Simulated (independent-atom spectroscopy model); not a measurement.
X-ray reflectivity of Cr / SnO₂ / GaAs

Simulated: specular X-ray reflectivity by Parratt recursion with Névot-Croce roughness and Henke factors; no beam divergence or background; θ is the grazing angle of incidence, not 2θ. Photon energy 8047.8 eV; layers from the top.

```
layer  density (g/cm³)  thickness (nm)  roughness of its top (nm)
   Cr              6.4            11.5                       0.77
 SnO₂             5.94            1.84                       0.61
 GaAs             5.32       substrate                        0.4
```

```
θ (°)  log₁₀ R
  0.1    -0.03
 0.15    -0.04
  0.2    -0.06
 0.25    -0.09
  0.3    -0.16
 0.35    -0.41
  0.4    -0.79
 0.45    -1.32
  0.5    -1.85
 0.55    -1.98
  0.6    -2.01
 0.65    -2.15
  0.7    -2.41
 0.75    -2.75
  0.8    -3.01
 0.85    -3.07
  0.9    -3.09
 0.95    -3.18
    1    -3.38
 1.05    -3.62
  1.1    -3.83
 1.15    -3.92
  1.2    -3.98
 1.25    -4.09
  1.3    -4.27
 1.35    -4.50
  1.4    -4.64
 1.45    -4.67
  1.5    -4.70
 1.55    -4.83
  1.6    -5.10
 1.65    -5.49
  1.7    -5.73
 1.75    -5.55
  1.8    -5.41
 1.85    -5.44
  1.9    -5.65
 1.95    -6.11
    2    -7.22
 2.05    -6.86
```

The reflectivity stays below one half from 0.35° on. Away from its ends the grid shows 2 minima deeper than 0.02 in log₁₀ R, and log₁₀ R is -6.9 at 2.05°.
